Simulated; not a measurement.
MnS:
```yaml
crystal:
  lattice:
    - [1.82048, 1.05105, 5.88485]
    - [-1.82048, 1.05105, 5.88485]
    - [0.00000, -2.10210, 5.88485]
  atoms:
    - { symbol: Mn, position: [0.00000, 0.00000, 0.00000] }
    - { symbol: S, position: [0.75000, 0.75000, 0.75000] }
    - { symbol: Mn, position: [0.50000, 0.50000, 0.50000] }
    - { symbol: S, position: [0.25000, 0.25000, 0.25000] }
```
The run is spin-polarised; directions of the spins, atom by atom: ↑ 0 ↓ 0.

Tensor components refer to the Cartesian frame of this cell.

**Question.** Give the high-frequency dielectric tensor and the Born effective charge tensors of the independent atoms from DFPT, PBE in a plane-wave PAW code.

**Answer.** 
ε∞:
```
14.0  0.00  0.00
0.00  14.0  0.00
0.00  0.00  12.8
```
Z* of atom 1 (Mn), rows: field, columns: displacement, in e:
```
3.03  0.00  0.00
0.00  3.03  0.00
0.00  0.00  2.29
```
Z* of atom 2 (S), rows: field, columns: displacement, in e:
```
-3.03   0.00   0.00
 0.00  -3.03   0.00
 0.00   0.00  -2.29
```

Static charges for comparison (Bader): Mn1 +1.17, S2 -1.17 e. Born charges measure polarisation by displacement and can exceed these by far.

Space group R-3m (nearly rock salt). The cell lies within 0.08 Å of space group Fm-3m (rock salt), so the lower symmetry may be a remainder of the relaxation or due to the spin order. Symmetry was held in the PBE relaxation, as lowered by the spin order. Spin order of the final state: antiferromagnetic, chosen from 3 collinear starts compared on coarse meshes (ties went to the first, and starts can fall back to one state), not a proven ground state. No Hubbard U is applied.

Potentials: the later of the program's two PAW sets.
